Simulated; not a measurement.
**RaS, relaxed from a CuPt-type start to space group Fm-3m (read at 0.02 Å)**

Computed with an electronic-structure code (plane waves, PAW, 600 eV cutoff): r²SCAN, scalar-relativistic, no spin polarisation, Γ-centred 6×6×6 mesh, 0.05 eV Gaussian smearing; PAW files: the program's generated set soft_2.

Space group Fm-3m (No. 225). a = 6.619 Å, b = 6.619 Å, c = 6.619 Å, α = 90.00°, β = 90.00°, γ = 90.00°
```json
{"atom": "Ra", "site": "4b", "symmetry": "m-3m", "x": "0.0000", "y": "0.0000", "z": "0.5000"}
{"atom": "S", "site": "4a", "symmetry": "m-3m", "x": "0.0000", "y": "0.0000", "z": "0.0000"}
```

This is a trial structure: the heavier alkaline earths' oxides and chalcogenides take the rock-salt structure.

The cell above was scaled in volume, and shape and atoms were relaxed at each volume within its symmetry. Energies are counted from the cell above.

Cell and atoms are those of this level's equilibrium.

```json
{"V (Å³/atom)": "34.80", "ΔE (meV/atom)": "8.5", "P (GPa)": "1.9", "gap on the mesh (eV)": "2.69"}
{"V (Å³/atom)": "35.53", "ΔE (meV/atom)": "2.2", "P (GPa)": "0.9", "gap on the mesh (eV)": "2.73"}
{"V (Å³/atom)": "36.25", "ΔE (meV/atom)": "0.0", "P (GPa)": "0.1", "gap on the mesh (eV)": "2.78"}
{"V (Å³/atom)": "36.98", "ΔE (meV/atom)": "1.5", "P (GPa)": "-0.7", "gap on the mesh (eV)": "2.81"}
{"V (Å³/atom)": "37.70", "ΔE (meV/atom)": "6.4", "P (GPa)": "-1.4", "gap on the mesh (eV)": "2.83"}
{"V (Å³/atom)": "38.79", "ΔE (meV/atom)": "?", "P (GPa)": "?", "gap on the mesh (eV)": "?"}
```

Problem. Fill in the withheld row.

Solution. ΔE (meV/atom): 19.3, P (GPa): -2.3, gap on the mesh (eV): 2.86.

Problem. What do the points give for the equilibrium volume, the bulk modulus and its pressure derivative (third-order Birch–Murnaghan)?

Solution. V0 = 36.30 Å³/atom, B0 = 41 GPa, B0′ = 4.5.

B0·V0 = 40.9 GPa × 36.30 Å³ = 9.26 eV/atom sets the scale: near the minimum ΔE ≈ ½ B0 V0 x², with x = V/V0 − 1, and a pressure of 0.4 GPa squeezes the volume by about 1 %. At the ends of the curve: x = −4.1 % predicts 7.9 meV/atom and the run gives 8.5; x = +6.9 % predicts 21.8 meV/atom and the run gives 19.3. Compression costs more and expansion less than the parabola says, since the crystal stiffens as it shrinks; B0′ measures that.

Kohn–Sham gaps of semilocal functionals lie under measured ones, often by a third or more. Scalar-relativistic only: spin–orbit splittings of the heavy atoms' levels are missing.

Wall time of the runs with 2 atoms in the input, where recorded: r2SCAN fixed-volume relaxation (5 runs), 11 to 13 s each; r2SCAN single point, 24 s. They ran on 2 threads of Arm Neoverse V1. Launch command: `dft run input.yaml --threads 2 --pin off --max-ram 3072MiB --backend cpu --events-out ev --progress --plain --runs-dir out`. The times give a sense of scale, and aren't a controlled comparison. The hosts were shared with other jobs. The program was a development build.
